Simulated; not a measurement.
### Question
Each is relaxed and computed with LDA in a plane-wave PAW code. Which is the only one with a gap?
A) NbC, rock salt
B) SiW, rock salt
C) BaTe, rock salt
D) YSb, rock salt

### Answer
C, BaTe, rock salt. BaTe: gap 1.36 eV (indirect); NbC: metal; SiW: metal; YSb: metal. Constructed cells (a structure type filled with these elements, in neither database checked): SiW, rock salt. Standing as an ambient phase not checked: YSb, rock salt. Unstable at this level: SiW, rock salt. All cells were relaxed under the symmetry of their starts (and spin orders); stability against distortions was not tested throughout. Rows with no word on spin ran without spin polarisation. Scalar-relativistic: spin–orbit coupling is off unless named, which matters more the heavier the elements.

Potentials: the later of the program's two PAW sets.
